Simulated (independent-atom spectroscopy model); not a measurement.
Calculated for a thin film: kinematic factor at the mean atomic weight, Rutherford cross section in the laboratory frame with L'Ecuyer screening, area = atoms × cross section. Energy loss, isotope splitting and nuclear resonances are left out, resolution is ideal, and atoms about as light as the ion give no peak. Conditions: 2.3 MeV ⁴He ions, scattering angle 120°.

Q: Which composition gives this spectrum?

```tsv
energy (keV)	relative intensity
1209	17.0
1998	100.0
2034	67.5
```

In this model the signal per atom, relative to the largest, is 0.0419 for the peak at 1209, 0.741 for the peak at 1998, 1.00 for the peak at 2034.

A. Rb₂TcF₆
B. Rb₂Tc₃F₅
C. Rb₂Tc₃F₁₂
D. Rb₂TcF₁₂

A: A. Assignments: 1209 F, 1998 Rb, 2034 Tc. Intensity over signal per atom gives F 17.0/0.0419 ≈ 400, Rb 100.0/0.741 ≈ 130, Tc 67.5/1.00 ≈ 67, in the ratio 6 : 2 : 1.
